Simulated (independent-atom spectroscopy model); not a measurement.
## X-ray reflectivity of In / Si

Simulated: specular X-ray reflectivity by Parratt recursion with Névot-Croce roughness and Henke factors; no beam divergence or background; θ is the grazing angle of incidence, not 2θ. Photon energy 17479.3 eV; layers from the top.

```
layer  density (g/cm³)  thickness (nm)  roughness of its top (nm)
   In             7.17            4.05                       0.68
   Si             2.33       substrate                        0.3
```

```
θ (°)  log₁₀ R
  0.1    -0.03
 0.15    -0.66
  0.2    -1.04
 0.25    -1.40
  0.3    -1.77
 0.35    -2.19
  0.4    -2.67
 0.45    -3.31
  0.5    -4.40
 0.55    -4.91
  0.6    -4.11
 0.65    -3.93
  0.7    -3.93
 0.75    -4.04
  0.8    -4.24
 0.85    -4.50
  0.9    -4.83
 0.95    -5.17
    1    -5.40
 1.05    -5.45
  1.1    -5.44
 1.15    -5.47
  1.2    -5.53
 1.25    -5.64
  1.3    -5.78
 1.35    -5.93
  1.4    -6.08
 1.45    -6.21
  1.5    -6.33
 1.55    -6.44
  1.6    -6.54
 1.65    -6.64
  1.7    -6.75
 1.75    -6.87
  1.8    -6.99
 1.85    -7.11
  1.9    -7.22
 1.95    -7.34
    2    -7.46
 2.05    -7.58
```

The reflectivity stays below one half from 0.15° on. Away from its ends the grid shows 1 minimum deeper than 0.02 in log₁₀ R, and log₁₀ R is -7.6 at 2.05°.
